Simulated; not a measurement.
SiO2 with Nb replacing Si: gradients before and after relaxing the atoms

Start: a supercell of SiO2 (quartz type, P3_121) built from an entry of the Crystallography Open Database (COD), with all atoms left at the host's positions.

```cif
data_NbSi17O36
_symmetry_space_group_name_H-M 'C2'
_symmetry_Int_Tables_number 5
_cell_length_a 8.5144
_cell_length_b 14.7474
_cell_length_c 10.8182
_cell_angle_alpha 90.000
_cell_angle_beta 90.000
_cell_angle_gamma 90.000
loop_
_atom_site_label
_atom_site_type_symbol
_atom_site_symmetry_multiplicity
_atom_site_Wyckoff_symbol
_atom_site_fract_x
_atom_site_fract_y
_atom_site_fract_z
Nb Nb 2 b 0.5000 0.3232 0.5000
Si2 Si 2 a 0.5000 0.3232 0.0000
Si3 Si 2 b 0.5000 0.9899 0.5000
Si4 Si 2 a 0.5000 0.9899 0.0000
Si5 Si 2 b 0.5000 0.6566 0.5000
Si6 Si 2 a 0.5000 0.6566 0.0000
Si7 Si 4 c 0.7349 0.0884 0.3333
Si8 Si 4 c 0.7349 0.0884 0.8333
Si9 Si 4 c 0.7349 0.7551 0.3333
Si10 Si 4 c 0.7349 0.7551 0.8333
Si11 Si 4 c 0.2349 0.9217 0.3333
Si12 Si 4 c 0.2349 0.9217 0.8333
O19 O 4 c 0.7929 0.0203 0.2262
O20 O 4 c 0.7929 0.0203 0.7262
O21 O 4 c 0.2929 0.1870 0.2262
O22 O 4 c 0.2929 0.1870 0.7262
O23 O 4 c 0.2929 0.8536 0.2262
O24 O 4 c 0.2929 0.8536 0.7262
O25 O 4 c 0.6340 0.9267 0.5595
O26 O 4 c 0.6340 0.9267 0.0595
O27 O 4 c 0.1340 0.0934 0.5595
O28 O 4 c 0.1340 0.0934 0.0595
O29 O 4 c 0.6340 0.2601 0.5595
O30 O 4 c 0.6340 0.2601 0.0595
O31 O 4 c 0.5731 0.0530 0.3928
O32 O 4 c 0.5731 0.0530 0.8928
O33 O 4 c 0.5731 0.7196 0.3928
O34 O 4 c 0.5731 0.7196 0.8928
O35 O 4 c 0.5731 0.3863 0.3928
O36 O 4 c 0.5731 0.3863 0.8928
```

One atom of each set is listed; the run and its k-mesh use a cell of 54 atoms with edges of 8.51, 8.51, 10.82 Å.

Level of theory: DFT, PBE, plane waves and PAW, scalar-relativistic, 420 eV cutoff, Γ-centred 3×3×2 k-points, Fermi–Dirac smearing 0.01 eV, cell charge +1.

The largest force at the start is 14 eV/Å. Relaxing the ions at fixed cell moves them by 0.317 Å at most (atom 49, O) and 0.134 Å rms.

```json
{"site": "Nb", "moved (Å)": "0.137", "first shell before": "4 O at 1.61 Å", "first shell after": "4 O at 1.83–1.84 Å", "V_zz before (10²¹ V/m²)": "-1.81", "η before": "0.86"}
{"site": "Si3", "moved (Å)": "0.008", "first shell before": "4 O at 1.61 Å", "first shell after": "4 O at 1.63 Å", "V_zz before (10²¹ V/m²)": "0.80", "η before": "0.48"}
{"site": "Si4", "moved (Å)": "0.006", "first shell before": "4 O at 1.61 Å", "first shell after": "4 O at 1.62–1.63 Å", "V_zz before (10²¹ V/m²)": "0.82", "η before": "0.54"}
{"site": "Si5", "moved (Å)": "0.032", "first shell before": "4 O at 1.61 Å", "first shell after": "4 O at 1.62–1.64 Å", "V_zz before (10²¹ V/m²)": "0.80", "η before": "0.67"}
{"site": "Si6", "moved (Å)": "0.085", "first shell before": "4 O at 1.61 Å", "first shell after": "4 O at 1.62–1.63 Å", "V_zz before (10²¹ V/m²)": "0.82", "η before": "0.62"}
{"site": "Si8", "moved (Å)": "0.083", "first shell before": "4 O at 1.61 Å", "first shell after": "4 O at 1.61–1.63 Å", "V_zz before (10²¹ V/m²)": "0.85", "η before": "0.52"}
{"site": "Si9", "moved (Å)": "0.243", "first shell before": "4 O at 1.61 Å", "first shell after": "4 O at 1.61–1.67 Å", "V_zz before (10²¹ V/m²)": "1.14", "η before": "0.89"}
{"site": "Si11", "moved (Å)": "0.151", "first shell before": "4 O at 1.61 Å", "first shell after": "4 O at 1.61–1.66 Å", "V_zz before (10²¹ V/m²)": "0.81", "η before": "0.62"}
{"site": "O20", "moved (Å)": "0.110", "first shell before": "2 Si at 1.61 Å, angle 144°", "first shell after": "2 Si at 1.61–1.63 Å, angle 137°", "V_zz before (10²¹ V/m²)": "9.34", "η before": "0.18"}
{"site": "O21", "moved (Å)": "0.252", "first shell before": "2 Si at 1.61 Å, angle 144°", "first shell after": "2 Si at 1.61–1.62 Å, angle 138°", "V_zz before (10²¹ V/m²)": "9.27", "η before": "0.16"}
{"site": "O24", "moved (Å)": "0.104", "first shell before": "2 Si at 1.61 Å, angle 144°", "first shell after": "2 Si at 1.62–1.65 Å, angle 139°", "V_zz before (10²¹ V/m²)": "9.06", "η before": "0.14"}
{"site": "O29", "moved (Å)": "0.317", "first shell before": "1 Nb at 1.61 Å, 1 Si at 1.61 Å, angle 144°", "first shell after": "1 Si at 1.67 Å, 1 Nb at 1.83 Å, angle 136°", "V_zz before (10²¹ V/m²)": "4.40", "η before": "0.14"}
{"site": "O33", "moved (Å)": "0.219", "first shell before": "2 Si at 1.61 Å, angle 144°", "first shell after": "2 Si at 1.61–1.64 Å, angle 137°", "V_zz before (10²¹ V/m²)": "9.05", "η before": "0.22"}
{"site": "O35", "moved (Å)": "0.175", "first shell before": "1 Si at 1.61 Å, 1 Nb at 1.61 Å, angle 144°", "first shell after": "1 Si at 1.66 Å, 1 Nb at 1.84 Å, angle 139°", "V_zz before (10²¹ V/m²)": "4.41", "η before": "0.04"}
```

(1) What are V_zz and η after the relaxation?

## Answers

(1) 

```tsv
site	V_zz after	η after	change of V_zz
Nb	-1.75	0.27	–
Si3	0.43	0.94	-0.37
Si4	-0.55	0.50	–
Si5	-1.26	0.03	–
Si6	-0.68	0.21	–
Si8	1.04	0.99	+0.19
Si9	2.82	0.43	+1.68
Si11	2.26	0.27	+1.45
O20	8.80	0.33	-0.54
O21	8.87	0.31	-0.40
O24	9.27	0.17	+0.21
O29	5.09	0.09	+0.69
O33	9.23	0.27	+0.18
O35	5.20	0.18	+0.79
```

The largest change of V_zz along a kept axis is on Si9, from 1.14 to 2.82. The whole tensor moves most on Nb, by 3.20 along its most changed direction. In per cent, |V_zz| changes by -46 to +178 on Si, -6 to +18 on O (all sites that start above 0.5, bar those whose gradient vanishes or changes sign or whose main axis turns by over 40°). Where |V_zz| stays above 0.1 and the axes keep their order, η moves most on Si8, from 0.52 to 0.99. On O29, Si3 V_xx and V_yy change places (or their axes turn by over 50°), so the two values of η hide a larger change. On Nb, Si6, Si4, Si5 the largest principal value lies along another axis in the second run, so the two V_zz can't be compared directly. The table leaves out 16 of the 30 sites, with |V_zz| up to 9.64; their tensors move by 1.54 at most along any direction. The statements above cover all sites. The host's own positions weren't relaxed first, so part of the change far from the defect can be the host's relaxation.

The defect repeats with the cell of 54 atoms, so it feels its images: sites between two images don't show the values beside a lone defect, and zeros or small values of η there can come from the images' arrangement. O and Si carry a gradient in the pure host already, so the values there aren't the defect's effect alone. A uniform background compensates the cell's charge. Without spin–orbit coupling (the program notes it for Nb) the gradients can shift by some per cent, and by up to a factor of two, as the program warns.
Before: The cell keeps the host's lattice, where the PBE pressure is 16 GPa (in a charged cell this depends on the convention for the mean potential). The neighbours have not yet relaxed around the defect (largest force 14 eV/Å), so the values at and beside it are those of a strained start, not of the defect in a real crystal.
After: The relaxation keeps the site symmetry 2 of the start, so the impurity can move only along its axis; a start off the site could end lower.

Run times: of two timed runs behind this (inputs of 54 atoms), the shorter took 3.4 min of wall time and the longer 13 min, on one thread of Arm Neoverse V2. Launch command: `dft run input.yaml --threads 1 --pin off --max-ram 3072MiB --backend cpu --events-out ev --progress --plain --runs-dir out`. The machines were shared, so the times are rough. The program was a development build.
